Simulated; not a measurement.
LaSi2 in space group I4_1/amd (No. 141; Si on 8e, La on 4a) at seven volumes, plane-wave PAW PBE, shape and atoms relaxed at each. One row is withheld.

```tsv
V (Å³/atom)	P (GPa)
19.800	8.93
20.453	?
21.106	2.53
21.759	0.01
22.411	-2.11
23.064	-3.94
23.717	-5.50
```

Task: Fit the shown pressures and predict the withheld one.

Result: P = (3/2)B₀(x^(7/2) − x^(5/2))[1 + (3/4)(B′ − 4)(x − 1)] with x = (V₀/V)^(2/3). Least squares on the six rows gives V₀ = 21.764 Å³/atom, B₀ = 77.0 GPa, B′ = 4.31. At V = 20.453, x = 1.0423 and P = 5.47 GPa. The run itself gave 5.45 GPa.

The workflow started from an entry of the Crystallography Open Database (COD). Its standing as an ambient phase is unchecked. The PBE relaxation kept the symmetry of its start; its stability against distortions is not shown here. Spin–orbit coupling is left out wherever it is not named.

Potentials: the later of the program's two PAW sets.
